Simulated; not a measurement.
GaAs:
```
CELL_PARAMETERS angstrom
      6.92750     0.00000     0.00000
      0.00000     6.92750     0.00000
      0.00000     0.00000     6.92750
ATOMIC_POSITIONS crystal
  Ga 0.34205 0.34205 0.34205
  Ga 0.65795 0.65795 0.65795
  Ga 0.15795 0.65795 0.84205
  Ga 0.84205 0.34205 0.15795
  Ga 0.84205 0.15795 0.65795
  Ga 0.15795 0.84205 0.34205
  Ga 0.65795 0.84205 0.15795
  Ga 0.34205 0.15795 0.84205
  As 0.13997 0.13997 0.13997
  As 0.86003 0.86003 0.86003
  As 0.36003 0.86003 0.63997
  As 0.63997 0.13997 0.36003
  As 0.63997 0.36003 0.86003
  As 0.36003 0.63997 0.13997
  As 0.86003 0.63997 0.36003
  As 0.13997 0.36003 0.63997
```

Relaxed with PBEsol. Special points in fractions of this cell's reciprocal vectors: Γ (0.000, 0.000, 0.000); X (0.000, 0.500, 0.000); M (0.500, 0.500, 0.000); R (0.500, 0.500, 0.500); X1 (0.500, 0.000, 0.000).

Question: List the band energies nearest the Fermi level at these points for PBEsol (plane waves, PAW).

Answer: In eV from the Fermi level; about four levels below and three above (degenerate sets whole), none deeper than 8.9 eV; points with the same levels are listed once.

```csv
k,below,above
Γ,-0.50 -0.01 -0.01 -0.01,1.65 2.09 2.09 2.09
X,-1.36 -1.36 -0.80 -0.80,0.11 0.11 1.41 1.41
M,-1.34 -1.34 -1.34 -1.34,0.79 0.79 0.79 0.79
R,-2.45 -2.45 -2.45 -2.45,1.86 1.86 1.86 1.86
```

Space group Pa-3. The first step of the workflow began from a Materials Project structure, measured or hypothetical; the Crystallography Open Database copy checked does not list it. It is not the phase usual at ambient conditions (space group No. 216). Symmetry was held in the PBEsol relaxation; its stability against distortions is not shown here. The Fermi level of a semimetal is unsure by some 0.05 eV on such meshes. Spin–orbit coupling is left out wherever it is not named.

Potentials: the earlier of the program's two PAW sets. The files were generated under PBE; for other functionals the program regenerates the frozen cores, and for LDA and PBEsol the local potential too.
